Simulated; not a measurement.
Relaxed candidate structures of CoP:

A. R-3m, hexagonal axes (No. 166), hR6; a = b = 4.940 Å, c = 10.021 Å, α = β = 90.00°, γ = 120.00°; P 6c (0.000, 0.000, 0.150); Co 9e (0.000, 0.500, 0.000); P 3b (0.000, 0.000, 0.500)

B. Pm-3m (No. 221), cP2, CsCl type; a = 2.767 Å, b = 2.767 Å, c = 2.767 Å, α = 90.00°, β = 90.00°, γ = 90.00°; P 1a (0.000, 0.000, 0.000); Co 1b (0.500, 0.500, 0.500)

C. Fm-3m (No. 225), cF8, rock salt type; a = b = c = 4.562 Å, α = β = γ = 90.00°; P 4a (0.000, 0.000, 0.000); Co 4b (0.500, 0.500, 0.500)

D. Imm2 (No. 44), oI12; a = 4.747 Å, b = 5.015 Å, c = 5.862 Å, α = 90.00°, β = 90.00°, γ = 90.00°; Co 2b (0.000, 0.500, 0.274); P 2a (0.000, 0.000, 0.557); Co 4d (0.000, 0.248, 0.856); P 4c (0.255, 0.000, 0.103)

E. P2₁3 (No. 198), cP8; a = b = c = 4.447 Å, α = β = γ = 90.00°; Co 4a (0.186, 0.186, 0.186); P 4a (0.819, 0.819, 0.819)

F. Pnma (No. 62), oP8; a = 4.9996 Å, b = 3.2351 Å, c = 5.4685 Å, α = β = γ = 90.00°; Co 4c (0.002, 0.250, 0.804); P 4c (0.190, 0.250, 0.417)

### Question
Put the candidates in order of energy per atom, lowest first, for PBEsol (plane waves to 420 eV, PAW, scalar-relativistic).

### Answer
F (reference, the lowest of the structures calculated here), E (+0.31 eV/atom), B (+0.52 eV/atom), C (+0.59 eV/atom), D (+0.70 eV/atom), A (+0.75 eV/atom)

Each run could gain symmetry but not lose that of its start, so entries can be saddle points. From databases, or of a type measured for this composition: Pnma, oP8; the others are generated cells (placed on structure types, drawn at random, substituted or restacked) that were not matched to a known phase here. Energies are at zero temperature and pressure, without zero-point motion. No spin polarisation in the result. A magnetic state may lie lower.
